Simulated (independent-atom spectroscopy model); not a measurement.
**X-ray reflectivity of In₂O₃ / Ru / Al₂O₃**

Calculated: specular X-ray reflectivity by Parratt recursion with Névot-Croce roughness and Henke factors; no beam divergence or background; θ is the grazing angle of incidence, not 2θ. Photon energy 8047.8 eV; layers from the top.

```
layer  density (g/cm³)  thickness (nm)  roughness of its top (nm)
In₂O₃             6.19            41.6                       0.68
   Ru            11.72            51.3                       0.58
Al₂O₃             3.95       substrate                       0.31
```

(θ (°), log₁₀ R): (0.060, -0.01), (0.070, -0.02), (0.080, -0.02), (0.090, -0.02), (0.100, -0.02), (0.110, -0.02), (0.120, -0.03), (0.130, -0.03), (0.140, -0.03), (0.150, -0.04), (0.160, -0.04), (0.170, -0.04), (0.180, -0.05), (0.190, -0.05), (0.200, -0.05), (0.210, -0.06), (0.220, -0.06), (0.230, -0.07), (0.240, -0.07), (0.250, -0.08), (0.260, -0.09), (0.270, -0.10), (0.280, -0.11), (0.290, -0.12), (0.300, -0.14), (0.310, -0.16), (0.320, -0.19), (0.330, -0.26), (0.340, -0.37), (0.350, -0.55), (0.360, -0.56), (0.370, -0.63), (0.380, -1.03), (0.390, -1.49), (0.400, -0.83), (0.410, -0.65), (0.420, -0.75), (0.430, -1.19), (0.440, -2.44), (0.450, -1.17), (0.460, -0.85), (0.470, -0.86), (0.480, -1.06), (0.490, -1.51), (0.500, -2.45), (0.510, -2.37), (0.520, -1.62), (0.530, -1.47), (0.540, -1.37), (0.550, -1.36)

The reflectivity stays below one half from 0.34° on. Away from its ends the grid shows 3 minima deeper than 0.02 in log₁₀ R, and log₁₀ R is -1.4 at 0.55°.
